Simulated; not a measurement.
Input file of a DFT run on Ra2Hg with the program:

```yaml
crystal:
  lattice:
    - [-2.209101678, 2.209101678, 7.9127191206]
    - [2.209101678, -2.209101678, 7.9127191206]
    - [2.209101678, 2.209101678, -7.9127191206]
  atoms:
    - { symbol: Ra, position: [0.3681937351, 0.3681937351, 0.0] }
    - { symbol: Ra, position: [0.6318062649, 0.6318062649, 0.0] }
    - { symbol: Hg, position: [0.0, 0.0, 0.0] }
basis:
  ecutwfc: 600
  ecutrho_ratio: 5
kpoints:
  mp_grid: { grid: [12, 12, 12] }
hamiltonian:
  xc: pbe
scf:
  occupations: { method: gaussian, width: 0.05 }
output:
  forces: true
  stress: true
  eigenvalues: true
relax:
  f_tol: 0.01
  max_steps: 40
  cell: { stress_tol: 0.1, fix: [volume] }
```

The structure was built from a prototype; whether the compound forms in it isn't claimed.

What the program printed, in part:

```
Pseudopotentials: kind: paw
Pseudopotential: Ra, paw, valence charge 20, recommended cutoff 540 eV (normal), Ra.paw
Pseudopotential: Hg, paw, valence charge 20, recommended cutoff 420 eV (normal), Hg.paw
Crystal: 3 atoms, lattice volume = 154.460 Å³
Basis set: ecut = 600 eV, 5119 PW (Γ), FFT grids on a1+a3, a2+a3, a3, exchange–correlation on 80×80×160 points (8 copies of the dense FFT grid, shifted against one another)
Bands: 36, of which v1, the nominal top of the filled ones, is band 30 counted from 1 (29 counted from 0)
Symmetry: 16 space group operations
Space group: I4/mmm (ITA 139), of the structure as read, at distance tolerance 5.4e-5 Å
k-points: 163 of 1728
Initial density: superposition of atomic densities (chi_scale 0.1, normalization cell, long waves kept (reshape's long-wave potential 0.16 eV rms))
Initial wavefunctions: pseudopotential atomic-orbital guess
Functional: x = pbe(κ = 0.804, μ = 0.21951), c = pbe(β = 0.06672)
```

SCF trace (energy estimate counted from the last row; the run made several SCF loops, for ionic steps, more bands or searches for a lower state, numbered loop.iteration):
```tsv
iteration	ΔE (eV)	density residual (eV)
1.1	-12.261	1.38e2
1.2	-7.482	4.65e1
1.3	-3.604	1.72e1
1.4	-1.686	6.78e0
1.5	-0.425	1.52e0
1.6	-3.1e-03	2.98e-2
1.7	-1.5e-04	2.24e-3
1.8	1.8e-04	3.85e-4
1.9	2.0e-04	2.82e-4
1.10	2.6e-04	2.89e-5
1.11	1.5e-04	7.90e-7
1.12	1.5e-04	1.92e-8
2.1	-1.2e-04	1.58e-3
…	…	…
3.1	1.4e-04	1.28e-8
3.2	4.0e-06	4.08e-9
3.3	0.000	4.81e-10
3.4	0.000	1.16e-10
```

```
SCF converged after 4 iterations
Free energy (F): -44530.786243 eV
E sigma→0 (E₀):  -44530.783645 eV
Entropy (-TS):   -0.005196 eV (-1.732 meV/atom)
Fermi energy:    8.964916 eV
--- Forces (eV/Å), atoms counted from 1 ---
  atom   1  Ra     0.00000000     0.00000000     0.00256770
  atom   2  Ra     0.00000000     0.00000000    -0.00256770
  atom   3  Hg     0.00000000     0.00000000     0.00000000
--- Stress (GPa, compression-positive) ---
       -0.252762       0.000000       0.000000
        0.000000      -0.252762       0.000000
        0.000000       0.000000      -0.233158
  P = ⅓ Tr σ = -0.2462 GPa (-2.462 kbar)
--- Relaxed structure (2 steps of the walk, 2 accepted, 1 SCFs on fresh bases) ---
  F+E_penalty+E_count = -44530.78624306 eV   max|allowed force component| = 2.568e-3 eV/Å   (the final SCF, on the basis selected at the relaxed cell)
  cell:  # Å, volume = 154.4604 Å³
    - [-2.20822, 2.20822, 7.91904]
    - [2.20822, -2.20822, 7.91904]
    - [2.20822, 2.20822, -7.91904]
  atoms:
    - { symbol: Ra, position: [0.36859, 0.36859, 0.00000] }
    - { symbol: Ra, position: [0.63141, 0.63141, 0.00000] }
    - { symbol: Hg, position: [0.00000, 0.00000, 0.00000] }
```

In short (PBE): energy lowered by 0.0 meV/atom, pressure -0.2 GPa, gap on the mesh zero (metallic).

No spin–orbit coupling, a notable omission for heavy elements.

Wall times with 3 atoms in the input: PBE fixed-volume relaxation, 93 s; PBE single point, 1.9 min. They ran on 2 threads (processor not recorded). The times give a sense of scale, and aren't a controlled comparison. The program was a development build.
